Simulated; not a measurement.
TaS₂:
Space group P6₃/mmc (No. 194); a = 3.3408 Å, b = 3.3408 Å, c = 14.8714 Å, α = 90.00°, β = 90.00°, γ = 120.00°

| atom | site | symmetry | x | y | z |
|---|---|---|---|---|---|
| Ta | 2d | -6m2 | 0.6667 | 0.3333 | 0.2500 |
| S | 4e | 3m. | 0.0000 | 0.0000 | 0.1449 |

Relaxed at zero pressure with the unnamed program at the PBE level (PAW).

Question: The volume is raised by 3 % and shape and atoms relax at that volume. What pressure results, and how do the axes share the change?

Answer: 0.0 GPa; a 0.0 %, b 0.0 %, c 3.0 %; the energy rises by 0 meV/atom.

Question: Give the new structure.

Answer: 
Space group P6₃/mmc (No. 194); a = 3.341 Å, b = 3.341 Å, c = 15.318 Å, α = 90.00°, β = 90.00°, γ = 120.00°

```
atom  site  symmetry       x       y       z
----  ----  --------  ------  ------  ------
Ta      2d      -6m2  0.6667  0.3333  0.2500
S       4e       3m.  0.0000  0.0000  0.1480
```

The phase is kept; no other phase was compared at this pressure.

Space group P6_3/mmc. The workflow started from a Materials Project entry (that database holds measured and hypothetical structures alike); the Crystallography Open Database files this formula in space group No. 194, but the cells were not matched. It is not the phase usual at ambient conditions (space group No. 164). Symmetry was held in the PBE relaxation; whether a distortion lowers the energy is not shown. No spin polarisation was allowed. A crystal of weakly bound layers computed without a dispersion correction: the cell and the soft elastic constants depend strongly on that. Spin–orbit coupling is left out wherever it is not named.

Potentials: the later of the program's two PAW sets.
